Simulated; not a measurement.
Problem. LaOF in space group R-3m (No. 166; La on 6c, O on 6c, F on 6c) is relaxed with plane-wave PAW r²SCAN. What lattice parameters of the conventional cell result?

Solution. a = 4.049 Å, c = 20.222 Å.

Problem. Give the free coordinates with the occupied sites.

Solution. In one choice of origin and axes:

```tsv
atom	site	symmetry	x	y	z
La	6c	3m	0.0000	0.0000	0.2581
O	6c	3m	0.0000	0.0000	0.3772
F	6c	3m	0.0000	0.0000	0.1294
```

Problem. Is it a metal or does it have a gap at this level?

Solution. A gap of 4.67 eV.

The workflow started from a Materials Project entry (that database holds measured and hypothetical structures alike); the Crystallography Open Database files this formula in space group No. 166, but the cells were not matched. Its standing as an ambient phase is unchecked. The cell was relaxed with r²SCAN under the symmetry of its start; whether a distortion lowers the energy is not shown. Scalar-relativistic: spin–orbit coupling is off unless named, which matters more the heavier the elements.

Potentials: the later of the program's two PAW sets.
